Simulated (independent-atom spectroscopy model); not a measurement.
Model calculation of the specular X-ray reflectivity by Parratt recursion with Névot-Croce roughness and Henke factors; no beam divergence or background; θ is the grazing angle of incidence, not 2θ. Photon energy 8047.8 eV (λ = 1.5406 Å).

Problem. A film of CaF₂ lies on GaN (density 6.15 g/cm³, roughness 0.71 nm). What thickness, density and surface roughness give this curve?

```csv
θ (°),log₁₀ R
0.1,-0.01
0.15,-0.02
0.2,-0.03
0.25,-0.04
0.3,-0.08
0.35,-0.95
0.4,-2.64
0.45,-2.64
0.5,-2.30
0.55,-2.23
0.6,-2.27
0.65,-2.37
0.7,-2.52
0.75,-2.72
0.8,-2.97
0.85,-3.29
0.9,-3.71
0.95,-4.30
1,-4.83
1.05,-4.49
1.1,-4.19
1.15,-4.04
1.2,-3.99
1.25,-4.01
1.3,-4.08
1.35,-4.21
1.4,-4.38
1.45,-4.60
1.5,-4.89
1.55,-5.24
1.6,-5.60
1.65,-5.72
1.7,-5.60
1.75,-5.46
1.8,-5.39
1.85,-5.37
1.9,-5.41
1.95,-5.50
2,-5.62
2.05,-5.79
2.1,-6.00
2.15,-6.23
2.2,-6.48
2.25,-6.67
2.3,-6.75
2.35,-6.75
2.4,-6.73
2.45,-6.73
2.5,-6.76
2.55,-6.83
```

Solution. The curve was made with thickness 6.83 nm, density 3.1 g/cm³ and roughness 0.56 nm. In a fit the fringe spacing fixes the thickness, the fringe contrast the density (the film is lighter than the substrate, whose critical angle can dominate), and the decay at high angle the roughness. Three successive clear minima on this grid, from 1° to 2.3°, give λ/(2Δsin θ) ≈ 6.8 nm without a refraction correction.
